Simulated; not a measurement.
According to DFT-r²SCAN with PAW potentials, Ba₂HfO₄ in the tetragonal phase (I4/mmm; Ba on 4e, Hf on 2a, O on 4c, O on 4e) relaxes to a = 4.166 Å, c = 13.482 Å. Hf has 6 nearest neighbours from 2.08 Å (octahedral). Its formation energy from the elements is -3398 meV/atom, with no fitted shifts.

It is gapped at this level: 3.84 eV (indirect). HSE06 on the same cell gives 4.85 eV. Gap from r²SCAN with spin–orbit coupling: 3.83 eV. The electron mass is 0.48, 0.48, 0.74 mₑ (principal values). The hole mass is 0.85, 1.9, 3.4 mₑ (principal values).

The bulk modulus is 117 GPa. Bader charges are Ba +1.54, Hf +2.65, O -1.45 to -1.42 e.

The workflow started from a Materials Project entry (that database holds measured and hypothetical structures alike); the Crystallography Open Database copy checked does not list it. Its standing as an ambient phase is unchecked. Symmetry was held in the r²SCAN relaxation; whether a distortion lowers the energy is not shown. The run is not spin-polarised. The references are the lowest solids computed at this level, not always the standard phases (solids in place of the gases). Spin–orbit coupling is left out wherever it is not named.

Potentials: the later of the program's two PAW sets.
